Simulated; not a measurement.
Input file for the program:

Input:
```yaml
crystal:
  lattice:
    - [0.0, 2.7249215182, 2.7249215182]
    - [2.7249215182, 0.0, 2.7249215182]
    - [2.7249215182, 2.7249215182, 0.0]
  atoms:
    - { symbol: Mg, position: [0.5, 0.5, 0.5] }
    - { symbol: Se, position: [0.0, 0.0, 0.0] }
kpoints:
  mp_grid: { grid: [9, 9, 9] }
  band_path:
    path:
      - [[0.0, 0.0, 0.0], [0.5, 0.0, 0.5], [0.625, 0.25, 0.625]]  # Γ-X-U
      - [[0.375, 0.375, 0.75], [0.0, 0.0, 0.0], [0.5, 0.5, 0.5], [0.5, 0.25, 0.75], [0.5, 0.0, 0.5]]  # K-Γ-L-W-X
      - [VBM, CBM]
    npoints: 18
basis: { xc_grid: 2 }
hamiltonian:
  xc: pbesol
  pseudopotentials: { kind: paw }
scf:
  n_extra_bands: 8
  convergence: { dr2_threshold: 0.0000000001 }
  occupations: { method: fixed }
checkpoint: { write: static.run }
output:
  forces: true
  stress: true
  eigenvalues: true
  cutoff_correction: 700 eV
  dos:
    e_range: [-15.0, 12.0]
    de: 0.05
    nscf_kmesh: { grid: [13, 13, 13] }
    projected: { site_lists: { cell: [Mg, Se] } }
```

Output (shortened):

```
Pseudopotential: Mg, paw, valence charge 10
Pseudopotential: Se, paw, valence charge 16
Functional definition: PBEsol
Crystal: 2 atoms, lattice volume = 40.466 Å³
Basis set: ecut = 420 eV, 749 PW (Γ), exchange–correlation on 54×54×54 points (8 copies of the dense FFT grid, shifted against one another)
Bands: 21, of which v1, the nominal top of the filled ones, is band 13 counted from 1 (12 counted from 0)
Symmetry: 48 space group operations
Space group: Fm-3m (ITA 225), of the structure as read, at distance tolerance 3.4e-5 Å
k-points: 35 of 729
SCF iter   1: F=—  HF=-7338.786113 eV  |F-HF|=—  |Δ(HF+E_count)|=         —  Δρ=2.56e-3  dr2=3.25e-3  ethr=1.77e-3  ⟨swp⟩=4.8  Hψ=2976  notcnv=0  defer=192
preconditioner: auto → none
SCF iter   2: F=—  HF=-7338.784242 eV  |F-HF|=—  |Δ(HF+E_count)|=   1.87e-3  Δρ=1.05e-3  dr2=3.09e-4  ethr=1.25e-5  ⟨swp⟩=2.3  Hψ=1319  notcnv=0  defer=205
SCF iter   3: F=—  HF=-7338.784235 eV  |F-HF|=—  |Δ(HF+E_count)|=   7.14e-6  Δρ=3.04e-4  dr2=1.96e-5  ethr=1.19e-6  ⟨swp⟩=2.1  Hψ=956  notcnv=0  defer=200
SCF iter   4: F=—  HF=-7338.784240 eV  |F-HF|=—  |Δ(HF+E_count)|=   4.69e-6  Δρ=6.08e-5  dr2=7.37e-7  ethr=7.52e-8  ⟨swp⟩=1.0  Hψ=647  notcnv=0  defer=92
SCF iter   5: F=—  HF=-7338.784239 eV  |F-HF|=—  |Δ(HF+E_count)|=   5.58e-7  Δρ=3.19e-6  dr2=5.38e-9  ethr=2.84e-9  ⟨swp⟩=1.4  Hψ=706  notcnv=0  defer=89
SCF iter   6: F=—  HF=-7338.784239 eV  |F-HF|=—  |Δ(HF+E_count)|=  1.27e-10  Δρ=1.17e-6  dr2=4.36e-10  ethr=2.07e-11  ⟨swp⟩=2.2  Hψ=936  notcnv=0  defer=89
SCF iter   7: F=-7338.784239 eV  HF=-7338.784239 eV  |F-HF|=9.09e-12  |Δ(HF+E_count)|=  7.82e-11  Δρ=1.57e-7  dr2=9.72e-12  ethr=1.00e-12  ⟨swp⟩=8.6  Hψ=3495  notcnv=0
SCF 1 converged in 7 iterations: F = -7338.784239 eV  dr2 = 9.72e-12
NSCF: frozen V_eff on 16 k-points
NSCF: frozen V_eff on 16 k-points
NSCF: frozen V_eff on 16 k-points
NSCF: frozen V_eff on 12 k-points
NSCF: frozen V_eff on 5 k-points
NSCF: frozen V_eff on 11 k-points
NSCF: frozen V_eff on 9 k-points
NSCF: frozen V_eff on 5 k-points
NSCF: frozen V_eff on 9 k-points
NSCF: frozen V_eff on 6 k-points
NSCF: frozen V_eff on 4 k-points
NSCF: frozen V_eff on 2 k-points
NSCF: frozen V_eff on 5 k-points
NSCF: frozen V_eff on 2 k-points
NSCF: frozen V_eff on 6 k-points
NSCF: frozen V_eff on 4 k-points
NSCF: frozen V_eff on 2 k-points
NSCF: frozen V_eff on 5 k-points
NSCF: frozen V_eff on 2 k-points
NSCF: frozen V_eff on 129 k-points
NSCF: frozen V_eff on 84 k-points
SCF converged after 7 iterations
Free energy (F): -7338.784239 eV
Harris-Foulkes:  -7338.784239 eV  (|F-HF|=9.09e-12)
Internal energy: -7338.784239 eV  (E = F + TS)
E sigma→0 (E₀):  -7338.784239 eV
Estimated correction to a cutoff of 700 eV: -0.000757 eV
Fermi energy:    7.683327 eV
--- Per-component energies (eV) ---
  E_band       = -701.423970
  E_kinetic    = 196.928714
  E_local      = -3824.590036  (includes V_loc(G=0)·N_el)
  E_nonlocal   = -497.752447
  E_hartree    = 1684.898061
  E_xc         = -133.560149
  E_vxc        = -137.358448  (∫ρ·V_xc dr)
  E_paw        = -2148.761751  (= ΣΔE_a)
  E_vpaw       = 191.552803  (= ΣTr[D̂ρ^β])
  E_aug_tail   = -0.000610  (compensation charges beyond the density's cutoff)
  E_ewald      = -2617.013334
  E_core_change = 1.067313  (= ΣΔE_core)
  E_smearing   =  0.000000  (= −TS)
  E_closure    = 0.000000  (closes the sum)
  Σ components = -7338.784239   (vs F -7338.784239, Δ=0.00e0)
  [band-id]    e_kinetic+e_local+e_nonlocal+2·e_hartree+e_vxc+e_vpaw+e_augmentation_tail = -701.423901   (vs E_band -701.423970, Δ=6.86e-5)
--- Forces (eV/Å), atoms counted from 1 ---
  atom   1  Mg     0.00000000     0.00000000     0.00000000
  atom   2  Se     0.00000000     0.00000000     0.00000000
  max |Σ_I F_I| component: 0.0 eV/Å
--- Stress (GPa, compression-positive) ---
       -0.006613       0.000000       0.000000
        0.000000      -0.006613       0.000000
        0.000000       0.000000      -0.006613
  P = ⅓ Tr σ = -0.0066 GPa (-0.066 kbar)
--- Band table (eV; the first three rows and the last of 35) ---
  k-point 0: bands = ["-67.2503", "-38.5831", "-38.5831", "-38.5766", "-38.5766", "-38.5766", "-34.1906", "-34.1906", "-34.1906", "-5.2932", "7.6833", "7.6833", "7.6833", "10.1868", "15.0383", "15.0383", "15.0383", "17.6665", "17.6665", "18.4768", "18.8846"]
  k-point 1: bands = ["-67.2503", "-38.5831", "-38.5831", "-38.5766", "-38.5766", "-38.5766", "-34.1910", "-34.1906", "-34.1906", "-5.1867", "6.6446", "7.6011", "7.6011", "11.0298", "14.7321", "15.2429", "15.2429", "16.7281", "16.7281", "18.4823", "19.7042"]
  k-point 2: bands = ["-67.2502", "-38.5831", "-38.5831", "-38.5765", "-38.5765", "-38.5765", "-34.1921", "-34.1907", "-34.1907", "-4.8933", "5.0219", "7.4115", "7.4115", "11.6980", "14.9131", "14.9131", "15.1013", "16.9213", "16.9213", "17.7721", "22.3027"]
  k-point 34: bands = ["-67.2501", "-38.5832", "-38.5830", "-38.5764", "-38.5763", "-38.5759", "-34.1931", "-34.1927", "-34.1917", "-3.8360", "3.9966", "4.5821", "5.3879", "12.1092", "14.4274", "14.5823", "16.2425", "20.2411", "20.2501", "23.1127", "24.1028"]
```

Cost: about 17 core-seconds (a rough figure) on shared cores.

The PBEsol relaxation kept the symmetry of its start. Scalar-relativistic: spin–orbit coupling is off unless named, which matters more the heavier the elements.

Potentials: the later of the program's two PAW sets.

The program is a plane-wave DFT code.
